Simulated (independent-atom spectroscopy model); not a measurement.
Calculated thin-foil intensities (RBEB ionisation, xraylib yields and rates) for an ideal detector. Only a fixed set of main lines is modelled (Kα, Kβ; from Sc Lℓ, Lη, Lα, Lβ1-4,6,15, Lγ1-3; from Gd Mα and Mβ, which are rough), and Siegbahn partners within 80 eV are merged at their weighted mean. Lines under 0.5 % are left out. Conditions: 200 keV beam, spectrum up to 20 keV.

Q: Which composition gives this spectrum?

| energy (keV) | relative intensity |
| --- | --- |
| 2.503 | 0.96 |
| 2.838 | 25.7 |
| 2.905 | 3.7 |
| 2.990 | 9.5 |
| 3.062 | 2.2 |
| 3.112 | 1.1 |
| 3.172 | 2.1 |
| 3.286 | 100.0 |
| 3.329 | 0.79 |
| 3.487 | 39.2 |
| 3.559 | 10.1 |
| 3.608 | 0.74 |
| 3.714 | 11.0 |
| 3.922 | 4.4 |
| 4.160 | 1.9 |
| 5.177 | 0.96 |
| 5.843 | 23.5 |
| 6.438 | 1.6 |
| 6.457 | 10.4 |
| 6.571 | 2.3 |
| 6.844 | 3.9 |
| 7.484 | 1.8 |
| 7.784 | 0.92 |

In this model the signal per atom, relative to the largest, is 1.00 for the peak at 2.838, 0.974 for the peak at 3.286, 0.914 for the peak at 5.843.

A. EuInPd
B. EuIn₂Pd
C. Eu₂InPd₂
D. EuIn₄Pd

A: D. Assignments: 2.503 Pd Lℓ, 2.838 Pd Lα1,2, 2.905 In Lℓ, 2.990 Pd Lβ1, 3.062 Pd Lβ3,4, 3.112 In Lη, 3.172 Pd Lβ2,15, 3.286 In Lα1,2, 3.329 Pd Lγ1, 3.487 In Lβ1, 3.559 In Lβ3,4, 3.608 In Lβ6, 3.714 In Lβ2,15, 3.922 In Lγ1, 4.160 In Lγ2,3, 5.177 Eu Lℓ, 5.843 Eu Lα1,2, 6.438 Eu Lβ4, 6.457 Eu Lβ1, 6.571 Eu Lβ3, 6.844 Eu Lβ2,15, 7.484 Eu Lγ1, 7.784 Eu Lγ2,3. Intensity over signal per atom gives Pd 25.7/1.00 ≈ 26, In 100.0/0.974 ≈ 100, Eu 23.5/0.914 ≈ 26, in the ratio 1 : 4 : 1.
